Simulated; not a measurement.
**Is this B2P5 stable against decomposition?**

These are results of DFT PBE, scalar-relativistic, plane waves, PAW, not measurements. All cells share a 420 eV cutoff and Γ-centred k meshes spaced about 0.3 Å⁻¹ or finer (0.25 for metals, 2π included). No spin polarisation.

Formation energies are uncorrected and refer to the elements' standard structures at the same level. The references include black phosphorus.

These are static total energies at zero pressure. Weakly bound directions are ill-defined at this level, which has no dispersion term (B2P5 Pm). The reference form of P is held partly by dispersion forces, which this level lacks.

The competitors are the elements and 2 reference phases of this chemical system (from databases or known types: B6P, BP), relaxed at the same level; other known phases may be missing.

The candidate was reached from: a cell proposed by chemical analogy.

Space group Pm (No. 6). a = 4.627 Å, b = 3.243 Å, c = 16.387 Å, α = 90.00°, β = 97.32°, γ = 90.00°
| atom | site | symmetry | x | y | z |
| --- | --- | --- | --- | --- | --- |
| B | 1a | m | 0.0150 | 0.0000 | 0.2126 |
| B | 1a | m | 0.8882 | 0.0000 | 0.0386 |
| B | 1b | m | 0.5658 | 0.5000 | 0.3112 |
| B | 1b | m | 0.4739 | 0.5000 | 0.1142 |
| P | 1a | m | 0.3177 | 0.0000 | 0.3083 |
| P | 1a | m | 0.1332 | 0.0000 | 0.4289 |
| P | 1a | m | 0.2342 | 0.0000 | 0.1138 |
| P | 1b | m | 0.7693 | 0.5000 | 0.2126 |
| P | 1b | m | 0.8099 | 0.5000 | 0.4204 |
| P | 1b | m | 0.6727 | 0.5000 | 0.0106 |
| P | 1a | m | 0.0854 | 0.0000 | 0.7774 |
| P | 1b | m | 0.4096 | 0.5000 | 0.7762 |
| P | 1a | m | 0.8500 | 0.0000 | 0.6472 |
| P | 1b | m | 0.5249 | 0.5000 | 0.6459 |

Q: Is it stable, and against what?

A: Not stable. Its formation energy is -0.101 eV/atom. The lowest competing mixture at this composition is this:

| phase | space group | source | share of atoms | ΔE_f (eV/atom) |
| --- | --- | --- | --- | --- |
| P | - | element | 0.4286 | -0.0005 |
| BP | F-43m (No. 216) | Materials Project | 0.5714 | -0.429 |

The lowest database cell of P (-0.0005) lies slightly below the reference, hence the non-zero entry.

The mixture lies at -0.245 eV/atom, and the candidate lies 144 meV/atom above it (145 meV/atom from unrounded values). The candidate matches no cell in the subsets of the Crystallography Open Database and the Materials Project at hand. It is metastable at best. Phonons aren't part of this comparison. It holds P–P nets (shortest 2.20 Å).
